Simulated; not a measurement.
LiIn:
Space group Fd-3m, origin choice 1 (No. 227); a = b = c = 6.903 Å, α = β = γ = 90.00°

```
atom  site  symmetry       x       y       z
----  ----  --------  ------  ------  ------
In      8a      -43m  0.0000  0.0000  0.0000
Li      8b      -43m  0.5000  0.5000  0.5000
```
(The calculation used a cell of 4 atoms; values per cell refer to that cell.)

Relaxed with PBE.

Which orbitals make up the states near the Fermi level in plane-wave PAW PBE?

Within 0.5 eV of the Fermi level: In 5p 44 %, In 5s 29 %, Li 2s 19 %, outside the projected shells 8 %. Projections are on Löwdin-orthogonalised atomic valence shells; empty p or d shells of many metals are not among them.

Tabulate the density of states.

States/eV per cell of 4 atoms, in 0.25 eV bins, energy from the Fermi level.

```csv
E (eV),total,In 5p,In 5s,Li 2s
-7.85,0.82,0.17,0.47,0.16
-7.60,1.08,0.27,0.64,0.15
-7.35,1.25,0.35,0.76,0.12
-7.10,1.06,0.34,0.64,0.07
-6.85,0.86,0.30,0.51,0.04
-6.60,0.67,0.25,0.39,0.02
-6.35,0.37,0.15,0.21,0.01
-6.10,0.09,0.04,0.05,0.00
-5.85,0.44,0.19,0.24,0.01
-5.60,0.74,0.34,0.38,0.02
-5.35,1.65,0.84,0.67,0.11
-5.10,1.07,0.55,0.43,0.06
-4.85,0.76,0.40,0.31,0.03
-4.60,0.60,0.32,0.25,0.02
-4.35,0.49,0.26,0.20,0.02
-4.10,0.40,0.22,0.17,0.01
-3.85,0.34,0.18,0.14,0.01
-3.60,0.38,0.23,0.12,0.02
-3.35,1.58,1.19,0.14,0.19
-3.10,1.49,1.14,0.16,0.15
-2.85,1.55,1.22,0.16,0.12
-2.60,1.89,1.57,0.15,0.10
-2.35,1.77,1.48,0.14,0.08
-2.10,1.61,1.36,0.13,0.06
-1.85,1.45,1.23,0.12,0.05
-1.60,1.30,1.11,0.10,0.03
-1.35,1.16,1.00,0.08,0.02
-1.10,1.03,0.90,0.07,0.01
-0.85,0.86,0.76,0.05,0.01
-0.60,0.55,0.48,0.05,0.00
-0.35,0.37,0.32,0.03,0.00
-0.10,0.43,0.25,0.09,0.07
0.15,1.29,0.45,0.41,0.34
0.40,2.29,0.85,0.76,0.42
0.65,2.51,1.01,0.79,0.36
0.90,2.09,0.94,0.58,0.26
1.15,1.55,0.72,0.28,0.17
1.40,2.19,1.19,0.32,0.19
1.65,1.76,0.95,0.26,0.19
1.90,1.46,0.78,0.22,0.16
2.15,1.49,0.77,0.20,0.15
2.40,1.71,0.74,0.16,0.24
2.65,1.76,0.79,0.15,0.26
2.90,1.63,0.69,0.13,0.28
3.15,1.93,0.78,0.16,0.34
3.40,1.90,0.67,0.16,0.32
```

The workflow started from an entry of the Crystallography Open Database (COD). Its standing as an ambient phase is unchecked. The cell was relaxed with PBE under the symmetry of its start; its stability against distortions is not shown here. Scalar-relativistic: spin–orbit coupling is off unless named, which matters more the heavier the elements.

Potentials: the later of the program's two PAW sets.
